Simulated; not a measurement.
Task: CrCuO$_{2}$ in space group R-3m (No. 166; Cu on 3a, Cr on 3b, O on 6c) is relaxed with plane-wave PAW r²SCAN. What lattice parameters of the conventional cell result?

Result: a = 2.982 Å, c = 17.005 Å.

Task: Give the free coordinates with the occupied sites.

Result: In one choice of origin and axes:

| atom | site | symmetry | x | y | z |
|---|---|---|---|---|---|
| Cu | 3a | -3m | 0.0000 | 0.0000 | 0.0000 |
| Cr | 3b | -3m | 0.0000 | 0.0000 | 0.5000 |
| O | 6c | 3m | 0.0000 | 0.0000 | 0.1080 |

Task: Is it a metal or does it have a gap at this level?

Result: A gap of 1.70 eV, indirect.

The cell was relaxed with r²SCAN under the symmetry of its start. The final state is ferromagnetic, chosen from 4 collinear starts compared on coarse meshes (ties went to the first, and starts can fall back to one state), not a proven ground state. Other orbital occupations within this spin state were not tried. No Hubbard U is applied.

Potentials: the later of the program's two PAW sets.
